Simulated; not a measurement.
PdF3 in space group R-3c (No. 167; F on 18e, Pd on 6b) at seven volumes, plane-wave PAW r²SCAN, shape and atoms relaxed at each. One row is withheld.

| V (Å³/atom) | P (GPa) |
|---|---|
| 12.056 | 3.66 |
| 12.453 | 1.98 |
| 12.851 | 0.79 |
| 13.248 | 0.00 |
| 13.646 | ? |
| 14.043 | -1.16 |
| 14.441 | -1.70 |

Question: Fit the shown pressures and predict the withheld one.

Answer: P = (3/2)B₀(x^(7/2) − x^(5/2))[1 + (3/4)(B′ − 4)(x − 1)] with x = (V₀/V)^(2/3). Least squares on the six rows gives V₀ = 13.216 Å³/atom, B₀ = 27.0 GPa, B′ = 8.45. At V = 13.646, x = 0.9789 and P = -0.75 GPa. The run itself gave -0.60 GPa.

The workflow started from an entry of the Crystallography Open Database (COD), which files this formula under 2 space groups. Whether it is the stable phase at ambient conditions was not checked. The r²SCAN relaxation kept the symmetry of its start; its stability against distortions is not shown here. The run is not spin-polarised and holds all Pd sites equivalent, whereas real PdF3 is Pd(II)[Pd(IV)F6] with magnetic Pd(II), so the pressures and the fit describe an idealised non-magnetic state.

Potentials: the later of the program's two PAW sets.
